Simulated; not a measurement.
**Quadrupolar parameters in SnSe₂**

The cell is a structure deposited in the COD, its atoms then relaxed with PBE in this cell.

```
Sn Se
1.0
     3.81100    0.00000    0.00000
    -1.90550    3.30042    0.00000
     0.00000    0.00000    6.13600
Sn Se
1 2
Direct
  0.00000 0.00000 0.00000
  0.33333 0.66667 0.26170
  0.66667 0.33333 0.73830
```

Atoms are numbered from 1 in the order listed; like atoms form one site, named after its first atom.

Method: Kohn–Sham DFT, PBE, plane waves and PAW, scalar-relativistic, 420 eV cutoff, Γ-centred 13×13×7 k-points, Fermi–Dirac smearing 0.02 eV.

Conventions: |V_zz| ≥ |V_yy| ≥ |V_xx|, η = (V_xx − V_yy)/V_zz, C_Q = eQV_zz/h. Directions are in the Cartesian axes of the cell vectors above, for the atom listed; none is given where the gradient is under 0.02 or η is above 0.95.

Q: What field gradients does the calculation give at each kind of site?

A: 

| site | first atom | first shell | V_zz (10²¹ V/m²) | η | direction of V_zz (x, y, z) |
| --- | --- | --- | --- | --- | --- |
| Sn | 1 | 6 Se at 2.72 Å | -0.18 | 0.00 | 0.00 0.00 1.00 |
| Se | 2 | 3 Sn at 2.72 Å | -4.64 | 0.00 | 0.00 0.00 1.00 |

An axis of threefold or higher order runs through Sn and Se, so V_zz lies along it and η is zero.

Without spin–orbit coupling (the program notes it for Sn) the gradients can shift by some per cent, and by up to a factor of two, as the program warns.

Cost: the run behind this (3 atoms in its input) needed 67 s (wall time) on one thread of Arm Neoverse V2, with a peak memory of 0.55 GiB. Command: `dft run input.yaml --threads 1 --pin off --max-ram 3072MiB --backend cpu --events-out ev --progress --plain --runs-dir out`. The host was shared, and the program was a development build.
